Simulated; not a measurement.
Fe₃SiTe₂:
```
Fe3SiTe2
1.0
    3.96815     0.00000     0.00000
   -1.98408     3.43652     0.00000
    0.00000     0.00000    37.00000
Fe Si Te
3 1 2
Cartesian
  0.00000   0.00000  19.71369
  0.00000   0.00000  17.28631
  0.00000   2.29101  18.50000
  1.98408   1.14551  18.50000
  0.00000   2.29101  21.07487
  0.00000   2.29101  15.92513
```
The run is spin-polarised.
The layer is periodic in x and y and isolated along z.

Relaxed with PBE.

Question: All from PBE in a plane-wave PAW code, unless another level is named. Give the magnetic order.

Answer: ferromagnetic.

Question: Next, the net moment?

Answer: 0.99 μB per atom.

Space group P-6m2 (Fe3GeTe2-type). The layer was typed in or built on a layer type; whether it exists free-standing was not checked. The cell was relaxed with PBE under the symmetry of its start; whether a distortion lowers the energy is not shown. The final state is ferromagnetic, chosen from 2 collinear starts compared on coarse meshes (ties went to the first, and starts can fall back to one state), not a proven ground state. No Hubbard U is applied. Spin–orbit coupling is left out wherever it is not named.

Potentials: the later of the program's two PAW sets.
